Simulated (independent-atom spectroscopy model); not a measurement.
Model calculation of the angle-resolved photoelectron peak ratio of a uniform film on a substrate, with effective attenuation lengths from TPP-2M inelastic mean free paths (nominal band gaps) corrected for elastic scattering by the single-scattering albedo, Dirac-Hartree-Slater cross sections, magic-angle geometry in the dipole approximation. Angles are from the surface normal. Film BaTiO₃ (5.62 g/cm³) on Si (2.33 g/cm³), photon energy 9251.7 eV, peaks Ba 2p3/2 (film) and Si 1s (substrate).

Attenuation lengths: 5.37 nm for the film peak in the film, 9.23 nm for the substrate peak in the film and 12.1 nm in the substrate.

**Question.** The model is R = R∞·[1 − exp(−d/(L_f cos θ))]/exp(−d/(L_s cos θ)), with L_f and L_s the lengths of the film and substrate peaks in the film, and R∞ = 1.378 the ratio of the two bulk signals. How thick is the film?

| emission angle (°) | film/substrate ratio |
| --- | --- |
| 0 | 0.200 |
| 10 | 0.203 |
| 20 | 0.213 |
| 30 | 0.232 |
| 40 | 0.262 |
| 45 | 0.285 |
| 50 | 0.314 |
| 55 | 0.353 |

**Answer.** d = 0.77 nm. At normal emission 1 − exp(−d/L_f) = 0.134 and exp(−d/L_s) = 0.920, which gives R ≈ 0.200.
